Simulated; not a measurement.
# Sn-119 Mössbauer parameters in ZnO with Sn replacing Zn

Cell: a supercell of ZnO (wurtzite type, P6_3mc) built from an entry of the Crystallography Open Database (COD), with all atoms left at the host's positions.

Space group P3m1 (No. 156); a = 6.4986, c = 10.4114 Å, γ = 120.00°.

```csv
site,Wyckoff,site symmetry,x,y,z
Sn,1a,3m.,0.0000,0.0000,0.2500
Zn2,1a,3m.,0.0000,0.0000,0.7500
Zn3,3d,.m.,0.0000,0.5000,0.2500
Zn4,3d,.m.,0.0000,0.5000,0.7500
Zn9,3d,.m.,0.1667,0.8333,0.0000
Zn10,3d,.m.,0.1667,0.8333,0.5000
Zn15,1c,3m.,0.6667,0.3333,0.0000
Zn16,1c,3m.,0.6667,0.3333,0.5000
O17,3d,.m.,0.1667,0.8333,0.1895
O18,3d,.m.,0.1667,0.8333,0.6895
O23,1c,3m.,0.6667,0.3333,0.1895
O24,1c,3m.,0.6667,0.3333,0.6895
O25,1a,3m.,0.0000,0.0000,0.4395
O26,1a,3m.,0.0000,0.0000,0.9395
O27,3d,.m.,0.0000,0.5000,0.4395
O28,3d,.m.,0.0000,0.5000,0.9395
```

One atom of each set is listed.

Computed with an electronic-structure code: DFT, PBE, plane waves and PAW, scalar-relativistic, 420 eV cutoff, Γ-centred 3×3×2 k-points, Fermi–Dirac smearing 0.01 eV.

Isomer shifts (against SnO₂) follow from the electron density at the nucleus, δ = α(ρ − ρ₀), with α = 0.099 mm s⁻¹ a₀³ and ρ₀ = 183191.44 a₀⁻³ from a line fitted to 8 measured compounds at this level of theory (rms miss 0.12 mm/s). ΔE_Q = ½eQV_zz(1 + η²/3)^½ with Q = -0.132 b for the 23.9 keV state.

(1) Where do the absorption lines lie?

## Answers

(1) Sn (1 atom a cell): δ = 1.65, |ΔE_Q| = 0.02 mm/s, a single line at 1.65 mm/s.

The run isn't spin-polarised, and a state with spin may lie lower. The defect repeats with the cell of 32 atoms, so it feels its images: sites between two images don't show the values beside a lone defect, and zeros or small values of η there can come from the images' arrangement. The defect cell has no gap above 0.1 eV on its mesh, so the values can hang on the smearing and the k-mesh. Without spin–orbit coupling (the program notes it for Sn) the gradients can shift by some per cent, and by up to a factor of two, as the program warns. The cell keeps the host's lattice, where the PBE pressure is 10 GPa. The neighbours have not yet relaxed around the defect (largest force 1.7 eV/Å), so a real crystal will differ.

The run behind this (32 atoms in its input) took 90 s (wall time) on one thread of Arm Neoverse V2. The command was `dft run input.yaml --threads 1 --pin off --max-ram 3072MiB --backend cpu --events-out ev --progress --plain --runs-dir out`. The machine was shared, so the time is rough. The program was a development build.
